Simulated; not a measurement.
A starting guess for CuAu:

```xyz
2
Lattice="2.8000 0.0000 0.0000 0.0000 2.8000 0.0000 0.0000 0.0000 3.6700" Properties=species:S:1:pos:R:3 pbc="T T T"
Au     0.0000     0.0000     0.0000
Cu     1.4000     1.4000     1.8350
```

Problem. What pressure does r²SCAN in a plane-wave PAW code find here?

Solution. 1.8 GPa.

Problem. Cell and atoms are relaxed under the start's symmetry. What changes?

Solution. The volume grows by 1.0 % and the energy changes by -5 meV/atom; space group P4/mmm. Structure at the end of this first relaxation, on a 12×12×9 k-mesh:
```xyz
2
Lattice="2.8672 0.0000 0.0000 0.0000 2.8672 0.0000 0.0000 0.0000 3.5341" Properties=species:S:1:pos:R:3 pbc="T T T"
Au     0.0000     0.0000     0.0000
Cu     1.4336     1.4336     1.7670
```

The cell has become flatter: a grows from 2.80 to 2.87 Å while c shrinks from 3.67 to 3.53 Å. This one run does not show why. The r²SCAN relaxation kept the symmetry of its start; its stability against distortions is not shown here. No spin polarisation was allowed. Scalar-relativistic: spin–orbit coupling is off unless named, which matters more the heavier the elements.

Potentials: the later of the program's two PAW sets.
